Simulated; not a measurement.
SrCd$_{2}$Sb$_{2}$ in space group P-3m1 (No. 164; Sr on 1a, Cd on 2d, Sb on 2d) at seven volumes, r²SCAN (plane waves, PAW), shape and atoms relaxed at each. The gaps are read on a 7×7×4 k-mesh, which can miss the band edges, so the true gaps may be smaller. One row is withheld.

```json
[
 {"V (Å³/atom)": "28.020", "P (GPa)": "4.88", "gap on the k-mesh (eV)": "0.54"},
 {"V (Å³/atom)": "28.943", "P (GPa)": "2.99", "gap on the k-mesh (eV)": "0.48"},
 {"V (Å³/atom)": "29.867", "P (GPa)": "1.38", "gap on the k-mesh (eV)": "0.42"},
 {"V (Å³/atom)": "30.791", "P (GPa)": "0.00", "gap on the k-mesh (eV)": "0.36"},
 {"V (Å³/atom)": "31.714", "P (GPa)": "-1.16", "gap on the k-mesh (eV)": "0.30"},
 {"V (Å³/atom)": "32.638", "P (GPa)": "?", "gap on the k-mesh (eV)": "?"},
 {"V (Å³/atom)": "33.562", "P (GPa)": "-3.00", "gap on the k-mesh (eV)": "0.18"}
]
```

Question: Fit the shown pressures and predict the withheld one.

Answer: Third-order Birch–Murnaghan: P = (3/2)B₀(x^(7/2) − x^(5/2))[1 + (3/4)(B′ − 4)(x − 1)] with x = (V₀/V)^(2/3). Least squares on the six rows gives V₀ = 30.795 Å³/atom, B₀ = 42.06 GPa, B′ = 4.36. At V = 32.638, x = 0.9620 and P = -2.15 GPa. The run itself gave -2.16 GPa.

Question: Do the same for the gap.

Answer: A parabola in y = ln(V/V₀) gives E_g = 0.36 + (-2.0)y + (-1)y² eV; at y = 0.0581 that is 0.24 eV. The run gave 0.24 eV.

The workflow started from an entry of the Crystallography Open Database (COD). Whether it is the stable phase at ambient conditions was not checked. The r²SCAN relaxation kept the symmetry of its start; whether a distortion lowers the energy is not shown. Spin–orbit coupling is left out wherever it is not named.

Potentials: the later of the program's two PAW sets.
